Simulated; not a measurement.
**Density of states of CmAs**

Space group Fm-3m (No. 225). a = 5.901 Å, b = 5.901 Å, c = 5.901 Å, α = 90.00°, β = 90.00°, γ = 90.00°
```
atom  site  symmetry       x       y       z
  Cm    4b      m-3m  0.5000  0.0000  0.0000
  As    4a      m-3m  0.0000  0.0000  0.0000
```

The runs use the primitive cell with vectors (0.000, 2.950, 2.950), (2.950, 0.000, 2.950), (2.950, 2.950, 0.000) Å, to which the k mesh refers.

The cell is COD entry 1008976, as deposited and not checked against the literature; nothing was relaxed.

Semilocal functionals without a Hubbard term describe localised f shells poorly; where the shell is localised, the real material differs.

Runs of this kind can end on a higher state of the open shell or of the magnetic order, so this needn't be the ground state of the method.

Spin–orbit coupling is left out, though it moves levels of the heavy atoms by tenths of an eV or more.

All numbers below come from DFT, PBE, all-electron LAPW, scalar-relativistic.

Numerical set-up: a Γ-centred 11×11×11 k mesh, Fermi–Dirac smearing of 0.05 eV, basis error target 1 meV/atom, spin-polarised from start moments Cm1 7 μB, ending with a cell moment of 6.97 μB.

States per eV and cell, averaged over 0.6 eV, from -5.2 to 1.8 eV, with energies (bin centres) from the Fermi level; empty bins are left out. The partial columns, the largest 5 alone, are projections on Löwdin-orthogonalised atomic shells (those that the program's projection atoms carry: the occupied ones and, for some elements, an empty d or f shell; other empty shells have no column), summed over atoms of an element and both spins. Weights on diffuse s and p shells depend on that basis and aren't pure angular character.

```
E (eV)  spin-up  spin-down  Cm 5f  As 4p  Cm 6d  Cm 7s  Cm 6p
  -5.0     0.01       0.00   0.00   0.01   0.00   0.00   0.00
  -4.4     0.34       0.07   0.03   0.20   0.11   0.06   0.00
  -3.8     0.96       0.45   0.27   0.64   0.26   0.18   0.01
  -3.2     3.72       0.66   3.15   0.82   0.25   0.11   0.02
  -2.6     8.09       0.35   7.58   0.53   0.21   0.07   0.02
  -2.0     1.73       1.89   0.37   2.01   1.10   0.02   0.07
  -1.4     1.08       1.45   0.35   1.39   0.72   0.01   0.04
  -0.8     0.52       0.13   0.11   0.33   0.20   0.00   0.01
  -0.2     0.21       0.03   0.03   0.11   0.09   0.00   0.00
   0.4     0.19       1.16   0.79   0.09   0.43   0.01   0.00
   1.0     0.33       9.21   8.88   0.10   0.46   0.01   0.00
   1.6     0.46       1.27   1.06   0.14   0.48   0.02   0.00
```

Task: Which of the resolved shells contributes most within 0.3 eV of the Fermi level?

Result: Cm 6d, with 50 % of all states there; As 4p follows with 30 %.

Task: Where is the centre of the filled Cm 5f states between -14 eV and the top of the filled states?

Result: -2.81 eV from the Fermi level.

Run time: the run behind this (2 atoms in its input) took 64 s of wall time on one thread (processor not recorded). The program was a development build.
